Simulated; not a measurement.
A starting guess for V:

```xyz
1
Lattice="-1.5100 1.5100 1.5100 1.5100 -1.5100 1.5100 1.5100 1.5100 -1.5100" Properties=species:S:1:pos:R:3 pbc="T T T"
V      0.0000     0.0000     0.0000
```

Spin-polarised; directions of the starting spins, atom by atom: ↑.

Question: What pressure does the unnamed program at the PBEsol level (PAW) find here?

Answer: -11.0 GPa.

Question: Cell and atoms are relaxed under the start's symmetry. What changes?

Answer: The volume shrinks by 6.0 % and the energy changes by -30 meV/atom; space group Im-3m. Structure at the end of this first relaxation, on a 15×15×15 k-mesh:
```xyz
1
Lattice="-1.4790 1.4790 1.4790 1.4790 -1.4790 1.4790 1.4790 1.4790 -1.4790" Properties=species:S:1:pos:R:3 pbc="T T T"
V      0.0000     0.0000     0.0000
```

The cell was relaxed with PBEsol under the symmetry of its start. The workflow began spin-polarised and lost its moments.

Potentials: the earlier of the program's two PAW sets. The files were generated under PBE; for other functionals the program regenerates the frozen cores, and for LDA and PBEsol the local potential too.
